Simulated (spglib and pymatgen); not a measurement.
Simulated powder pattern, Cu Kα1, λ = 1.54056 Å (kinematic, ideal powder, no thermal factors, no anomalous dispersion; the 14 strongest lines at most, above 1 %, up to 2θ = 90°):

| 2θ (°) | I/Imax (%) |
|---|---|
| 26.43 | 100 |
| 33.66 | 81 |
| 37.73 | 23 |
| 51.44 | 66 |
| 54.42 | 16 |
| 57.41 | 7.9 |
| 61.49 | 15 |
| 64.27 | 15 |
| 65.53 | 19 |
| 70.76 | 7.8 |
| 78.16 | 13 |
| 83.08 | 8.8 |
| 86.61 | 4.2 |
| 89.09 | 11 |

Q: Which structure gives this pattern?
A. CdO, Fm-3m (No. 225), a = b = c = 4.7220 Å, α = β = γ = 90.00°
B. SnO2, P4₂/mnm (No. 136), a = b = 4.7648 Å, c = 3.2075 Å, α = β = γ = 90.00°
C. CoSn, P6/mmm (No. 191), a = b = 5.2460 Å, c = 4.1876 Å, α = β = 90.00°, γ = 120.00°
D. SnSe, Fm-3m (No. 225), a = b = c = 6.0209 Å, α = β = γ = 90.00°

A: B, SnO2, P4₂/mnm (No. 136), a = b = 4.7648 Å, c = 3.2075 Å, α = β = γ = 90.00°

Other candidates: SnSe, DFT-relaxed, Materials Project mp-2693; CdO, DFT-relaxed, Materials Project mp-1132; CoSn, DFT-relaxed, Materials Project mp-20536.

The structure is the DFT-relaxed one (GGA, GGA+U or r2SCAN) of Materials Project entry mp-856. Worked out with spglib and pymatgen to 0.01 Å.
